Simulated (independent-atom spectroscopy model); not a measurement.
## X-ray reflectivity of NiO / In / GaN

Calculated: specular X-ray reflectivity by Parratt recursion with Névot-Croce roughness and Henke factors; no beam divergence or background; θ is the grazing angle of incidence, not 2θ. Photon energy 8047.8 eV; layers from the top.

| layer | density (g/cm³) | thickness (nm) | roughness of its top (nm) |
| --- | --- | --- | --- |
| NiO | 5.68 | 2 | 0.67 |
| In | 6.31 | 35.6 | 0.67 |
| GaN | 6.15 | substrate | 0.68 |

(θ (°), log₁₀ R): (0.080, -0.01), (0.110, -0.02), (0.140, -0.02), (0.170, -0.03), (0.200, -0.04), (0.230, -0.05), (0.260, -0.07), (0.290, -0.10), (0.320, -0.19), (0.350, -0.49), (0.380, -0.84), (0.410, -1.11), (0.440, -1.34), (0.470, -1.47), (0.500, -1.71), (0.530, -1.83), (0.560, -1.92), (0.590, -2.13), (0.620, -2.24), (0.650, -2.29), (0.680, -2.46), (0.710, -2.61), (0.740, -2.64), (0.770, -2.74), (0.800, -2.92), (0.830, -2.99), (0.860, -3.02), (0.890, -3.16), (0.920, -3.32), (0.950, -3.33), (0.980, -3.39), (1.010, -3.56), (1.040, -3.66), (1.070, -3.66), (1.100, -3.75), (1.130, -3.93), (1.160, -3.98), (1.190, -3.98), (1.220, -4.11), (1.250, -4.27), (1.280, -4.27), (1.310, -4.29), (1.340, -4.45), (1.370, -4.58), (1.400, -4.55), (1.430, -4.60), (1.460, -4.77), (1.490, -4.85), (1.520, -4.81), (1.550, -4.89), (1.580, -5.06), (1.610, -5.10), (1.640, -5.07), (1.670, -5.17), (1.700, -5.33), (1.730, -5.33), (1.760, -5.32), (1.790, -5.45), (1.820, -5.58), (1.850, -5.57)

The reflectivity stays below one half from 0.35° on. Away from its ends the grid shows 3 minima deeper than 0.02 in log₁₀ R, and log₁₀ R is -5.6 at 1.85°. Above the critical angle this step would barely resolve the fastest fringes.
